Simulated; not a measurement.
Pt:
```cif
data_Pt2
_chemical_formula_sum 'Pt2'
_space_group_name_H-M_alt 'P 1'
_space_group_IT_number 1
_cell_length_a 4.02155
_cell_length_b 4.02155
_cell_length_c 4.02155
_cell_angle_alpha 60.000
_cell_angle_beta 60.000
_cell_angle_gamma 60.000
loop_
_space_group_symop_operation_xyz
  'x, y, z'
loop_
_atom_site_label
_atom_site_type_symbol
_atom_site_fract_x
_atom_site_fract_y
_atom_site_fract_z
_atom_site_occupancy
Pt1 Pt 0.00000 0.00000 0.00000 1
Pt2 Pt 0.25000 0.25000 0.25000 1
```

Relaxed with PBEsol.

Q: Decompose the optical modes at the zone centre into irreducible representations, and say which are infrared and Raman allowed.

A: Point group m-3m: Γ_opt = T2g. Infrared: none. Raman: T2g.

Q: Assign frequencies (DFPT, DFT-PBEsol with PAW potentials).

A: T2g 184 cm⁻¹.

Space group Fd-3m (diamond). The start of the workflow was typed in or built on a structure type; neither database checked (COD, Materials Project) lists it. It is not the phase usual at ambient conditions (space group No. 225). The cell was relaxed with PBEsol under the symmetry of its start. At this level the phase is mechanically unstable. The run is not spin-polarised. As this level gives no gap, phonon frequencies hold no LO–TO term and depend on the k-mesh and smearing (Fermi–Dirac, 0.1 eV here). Scalar-relativistic: spin–orbit coupling is off unless named, which matters more the heavier the elements.

Potentials: the earlier of the program's two PAW sets. The files were generated under PBE; for other functionals the program regenerates the frozen cores, and for LDA and PBEsol the local potential too.
